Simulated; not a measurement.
Data:

CdTe:
```
CELL_PARAMETERS angstrom
      0.00000     3.24489     3.24489
      3.24489     0.00000     3.24489
      3.24489     3.24489     0.00000
ATOMIC_POSITIONS crystal
  Cd 0.00000 0.00000 0.00000
  Te 0.75000 0.75000 0.75000
```

This is the PBEsol-relaxed structure.

**Question.** All from the unnamed program at the PBEsol level (PAW), unless another level is named. Estimate the electronic dielectric constant ε∞ (DFPT).

**Answer.** 9.06.

**Question.** Predict the Born charges (a third of the trace).

**Answer.** Cd +2.19, Te -2.19 e.

**Question.** And the magnitude of the largest static χ(2) component?

**Answer.** 250 pm/V.

Space group F-43m (zinc blende). The PBEsol relaxation kept the symmetry of its start. Scalar-relativistic: spin–orbit coupling is off unless named, which matters more the heavier the elements.

Potentials: the earlier of the program's two PAW sets. The files were generated under PBE; for other functionals the program regenerates the frozen cores, and for LDA and PBEsol the local potential too.
